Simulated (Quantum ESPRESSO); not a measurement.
Field gradients of N2 from the PAW reconstruction of the field gradient on a scalar-relativistic PBE ground state (a modified build of Quantum ESPRESSO, JTH datasets). The input of pw.x:

```
&CONTROL
  calculation = 'scf'
  prefix = 'x'
  pseudo_dir = './pseudo'
  outdir = './out'
  tprnfor = .true.
/
&SYSTEM
  ibrav = 0
  nat = 4
  ntyp = 1
  ecutwfc = 50
  ecutrho = 200
  occupations = 'fixed'
  nbnd = 14
/
&ELECTRONS
  conv_thr = 1e-11
/
ATOMIC_SPECIES
N 14.007 N.GGA_PBE-JTH.UPF
CELL_PARAMETERS angstrom
    4.104480300000     0.000000000000     0.000000000000
    0.000000000000     4.104480300000     0.000000000000
    0.000000000000     0.000000000000     5.292450900000
ATOMIC_POSITIONS crystal
N      0.905096142000     0.905096142000     0.000000000000
N      0.094903858000     0.094903858000     0.000000000000
N      0.594903858000     0.405096142000     0.500000000000
N      0.405096142000     0.594903858000     0.500000000000
K_POINTS automatic
6 6 4 0 0 0
```
The cell was made here from a computed Materials Project entry: strained by -1 % along the unique axis and by +0.5 % across it, atoms relaxed (PBE without dispersion, pw.x of Quantum ESPRESSO, symmetry kept). The parent is N2 in P4₂/mnm; whether this form has been observed was not checked. Stability against distortions was not tested.

Vzz is the sum of three terms, each taken along its main axis: the smooth valence density, the ions (nucleus and frozen core) with the augmentation charges of all other spheres, and the all-electron minus smooth density in the atom's own sphere. The split hangs on the datasets.  Cores are frozen. Against all-electron runs on small test molecules, this scheme's |Vzz| missed by under 1 % on N.

```tsv
site	smooth valence density	ions and other spheres	own sphere	Vzz (a.u.)
N (atoms 1, 2, 3, 4)	-1.492	1.055	(withheld)	(withheld)
```

Problem. What belongs in the gaps?

Solution. 
- N (atoms 1, 2, 3, 4), own sphere: -0.765
- N (atoms 1, 2, 3, 4), Vzz (a.u.): -1.202
